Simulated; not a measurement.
KNbO₃:
```yaml
crystal:
  lattice:
    - [3.97535, 0.00000, 0.00000]
    - [0.00000, 3.97535, 0.00000]
    - [0.00000, 0.00000, 4.10736]
  atoms:
    - { symbol: Nb, position: [0.50000, 0.50000, 0.45237] }
    - { symbol: K, position: [0.00000, 0.00000, 0.93524] }
    - { symbol: O, position: [0.50000, 0.50000, 0.90161] }
    - { symbol: O, position: [0.50000, 0.00000, 0.40839] }
    - { symbol: O, position: [0.00000, 0.50000, 0.40839] }
```

DFT-r²SCAN with PAW potentials gives a gap of 2.00 eV without spin–orbit coupling, maximum at A, minimum at Γ.

What happens when spin–orbit coupling is switched on?

The gap stays essentially unchanged, to 2.00 eV; maximum at A, minimum at Γ.

Give the electron effective mass with spin–orbit coupling.

0.30, 0.30, 9.2 mₑ (principal values).

Give the hole effective mass with spin–orbit coupling.

1.0, 1.0, 29 mₑ (principal values).

Space group P4mm. This is a known high-temperature phase of the composition, computed here at zero pressure and temperature. The r²SCAN relaxation kept the symmetry of its start. At this level the phase is dynamically unstable (imaginary phonons). The run is not spin-polarised.

Potentials: the later of the program's two PAW sets.
